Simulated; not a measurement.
# Sr3InN3: Sr-87 NMR of the central transition

Cell: a computed structure from the Materials Project (it need not be an observed phase), taken as it stands.

Space group P6_3/m (No. 176); a = 7.8489, c = 5.4810 Å, γ = 120.00°.

| site | Wyckoff | site symmetry | x | y | z |
| --- | --- | --- | --- | --- | --- |
| Sr | 6h | m.. | 0.9305 | 0.6513 | 0.2500 |
| In | 2c | -6.. | 0.6667 | 0.3333 | 0.7500 |
| N | 6h | m.. | 0.9231 | 0.6197 | 0.7500 |

One atom of each set is listed.

Computed with an electronic-structure code: DFT, PBE, plane waves and PAW, scalar-relativistic, 420 eV cutoff, Γ-centred 4×4×5 k-points, Fermi–Dirac smearing 0.02 eV.

Sr-87 has I = 9/2 and Q = 305.0 mb (Pyykkö 2018); at 16.4 T its Larmor frequency is ν₀ = 30.4 MHz. Only the quadrupole interaction is simulated: positions count from each site's isotropic chemical shift, and shift anisotropy, dipolar and J coupling are left out.

**Question.** What does the Sr-87 spectrum (static powder) show for each site?

**Answer.** 

```json
{"site": "Sr", "first shell": "5 N at 2.62–2.88 Å", "C_Q (MHz)": "68.2", "η": "0.07", "P_Q (MHz)": "68.2", "δ_QIS (ppm)": "-7015", "breadth (kHz)": "1175"}
```

δ_QIS = −(ν_Q²/30ν₀²)[I(I+1) − 3/4](1 + η²/3) × 10⁶ ppm with ν_Q = 3|C_Q|/[2I(2I−1)]; it falls as 1/B₀² in ppm, and the breadth as 1/B₀ in kHz.

Without spin–orbit coupling (the program notes it for Sr) the gradients can shift by some per cent, and by up to a factor of two, as the program warns. With a gap of 0.3 eV on this mesh, the gradients can still move by some per cent as the k-mesh gets denser.

The run behind this (14 atoms in its input) took 30 s of wall time on one thread of Intel Xeon Platinum 8488C (Sapphire Rapids). Command: `dft run input.yaml --threads 1 --pin off --max-ram 2560MiB --backend cpu --events-out ev --progress --plain --runs-dir out`. The host was shared with other jobs. The program was a development build.
